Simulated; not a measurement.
Consider the following.

CoPt$_{3}$:
```
CELL_PARAMETERS angstrom
      3.83126     0.00000     0.00000
      0.00000     3.83126     0.00000
      0.00000     0.00000     3.83126
ATOMIC_POSITIONS crystal
  Co 0.00000 0.00000 0.00000
  Pt 0.00000 0.50000 0.50000
  Pt 0.50000 0.00000 0.50000
  Pt 0.50000 0.50000 0.00000
```
Starting moments (μB, in the order of the atoms Co Pt Pt Pt): 1.9 0.3 0.3 0.3.

This is the PBEsol-relaxed structure.

Task: All from DFT-PBEsol with PAW potentials, unless another level is named. Give the Poisson's ratio.

Result: 0.32.

Task: Give the elastic constants (relaxed ions, GPa).

Result: C11 = 370, C12 = 212, C44 = 134.

Space group Pm-3m (Cu3Au type). Symmetry was held in the PBEsol relaxation. Spin order of the final state: ferromagnetic, chosen from 4 collinear starts compared on coarse meshes (ties went to the first, and starts can fall back to one state), not a proven ground state. As this level gives no gap, shear constants depend on the k-mesh and smearing (Fermi–Dirac, 0.1 eV here). Spin–orbit coupling is left out wherever it is not named.

Potentials: the later of the program's two PAW sets.
